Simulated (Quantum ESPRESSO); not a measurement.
**Electric field gradients in Na₂CO₃**

```
CELL_PARAMETERS angstrom
      5.21057     0.00000     0.00000
     -2.60529     4.51249     0.00000
      0.00000     0.00000     6.07266
ATOMIC_POSITIONS crystal
  Na 0.33333 0.66667 0.25000
  Na 0.66667 0.33333 0.75000
  Na 0.00000 0.00000 0.50000
  Na 0.00000 0.00000 0.00000
  C  0.66667 0.33333 0.25000
  C  0.33333 0.66667 0.75000
  O  0.80964 0.61927 0.25000
  O  0.19036 0.38073 0.75000
  O  0.19036 0.80964 0.75000
  O  0.80964 0.19036 0.25000
  O  0.38073 0.19036 0.25000
  O  0.61927 0.80964 0.75000
```
The cell comes from the Materials Project (a computed structure). It is Na2CO3 in P6₃/mmc; whether this form has been observed was not checked. Stability against distortions was not tested.

Principal values are ordered |Vxx| ≤ |Vyy| ≤ |Vzz|, η = (Vxx − Vyy)/Vzz, and C_Q = eQVzz/h is given by its size. Cores are frozen. Against all-electron runs on small test molecules, this scheme's |Vzz| missed by +9 % on C, −2 to +6 % on O. Na had no test against all-electron runs. Where η passes 0.9 the sign of Vzz means little.

Quadrupole moments taken as inputs (sizes, barn, from the tables of PySCF and pymatgen): ²³Na 0.104, ¹⁷O 0.0256.

Question: What do the calculations give at each independent site (field gradients by PBE PAW (JTH datasets; density from pw.x of a modified build of Quantum ESPRESSO, gradients reconstructed from it by a script), 30 Ha, k-mesh 5×5×4 through Γ)?

Answer: 
```csv
site,site symmetry,Vzz (10²¹ V/m²),η_Q,∣C_Q∣ (MHz)
"Na1 (atoms 1, 2)",-6m2,2.05,0.00,5.14 (²³Na)
"Na2 (atoms 3, 4)",-3m,-0.43,0.00,1.09 (²³Na)
"C (atoms 5, 6)",-6m2,3.66,0.00,–
"O (atoms 7, 8, 9, 10, 11, 12)",mm2,-11.69,0.96,7.24 (¹⁷O)
```
